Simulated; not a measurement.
AlN (rock salt, space group No. 225) under volume change, DFT-r²SCAN with PAW potentials, scaled uniformly.

```json
[
 {"V (Å³/atom)": "7.488", "E − E(relaxed) (meV/atom)": "67.0", "P (GPa)": "31.30", "gap on the k-mesh (eV)": "5.84"},
 {"V (Å³/atom)": "7.735", "E − E(relaxed) (meV/atom)": "28.3", "P (GPa)": "19.28", "gap on the k-mesh (eV)": "5.90"},
 {"V (Å³/atom)": "7.981", "E − E(relaxed) (meV/atom)": "6.7", "P (GPa)": "8.94", "gap on the k-mesh (eV)": "5.84"},
 {"V (Å³/atom)": "8.228", "E − E(relaxed) (meV/atom)": "0.0", "P (GPa)": "0.01", "gap on the k-mesh (eV)": "5.52"},
 {"V (Å³/atom)": "8.475", "E − E(relaxed) (meV/atom)": "6.1", "P (GPa)": "-7.69", "gap on the k-mesh (eV)": "5.23"},
 {"V (Å³/atom)": "8.722", "E − E(relaxed) (meV/atom)": "23.2", "P (GPa)": "-14.34", "gap on the k-mesh (eV)": "4.94"},
 {"V (Å³/atom)": "8.969", "E − E(relaxed) (meV/atom)": "49.8", "P (GPa)": "-20.07", "gap on the k-mesh (eV)": "4.68"}
]
```

Task: What does a third-order Birch–Murnaghan fit give for V₀, B₀ and B′?

Result: V₀ = 8.23 Å³/atom, B₀ = 276 GPa, B′ = 3.9.

Space group Fm-3m (rock salt). This is a known high-pressure phase of the composition, computed here at zero pressure and temperature. Symmetry was held in the r²SCAN relaxation; whether a distortion lowers the energy is not shown.

Potentials: the later of the program's two PAW sets.
